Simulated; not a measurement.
**LaPt₂, a known structure type with other elements, at an estimated volume**

```
Pt La
1.0
     0.00000    4.01685    4.01685
     4.01685    0.00000    4.01685
     4.01685    4.01685    0.00000
Pt La
4 2
Cartesian
  5.0211 5.0211 5.0211
  5.0211 3.0126 3.0126
  3.0126 3.0126 5.0211
  3.0126 5.0211 3.0126
  0.0000 0.0000 0.0000
  2.0084 2.0084 2.0084
```

Level: r2SCAN, no spin polarisation; 500 eV; 7×7×7 Γ-centred mesh; fermi-dirac occupations (width 0.1 eV); the program, fixed geometry.

(1) How is the charge shared?

(2) Is there a gap?

(3) What is the formation energy?

(4) Is the cell too large or too small?

Origin: a known structure type with other elements, at an estimated volume, so it need not be a known compound. Caveats: f levels without a U or exact exchange are poorly placed.

Answers

(1) Bader charges in e: La +1.57, Pt -0.79. In the mean La gives up most and Pt takes most.

(2) It is a metal, with about 1.9 states/eV a cell as the mean within 0.25 eV of the Fermi level, mostly Pt d (36 %), La d (33 %) and La s (13 %).

(3) -1.10 eV an atom against the elements' usual phases (free molecules for gases, crystals otherwise, with no correction for O₂ or N₂), so it is bound against them; other compounds may still compete. Relaxing would lower it.

(4) The pressure is -10.2 GPa (compression positive), so with the atoms held at these fractions the cell would first shrink.

The run behind this (6 atoms in its input) needed 55 s of wall time on one thread (processor not recorded). The program was a development build.
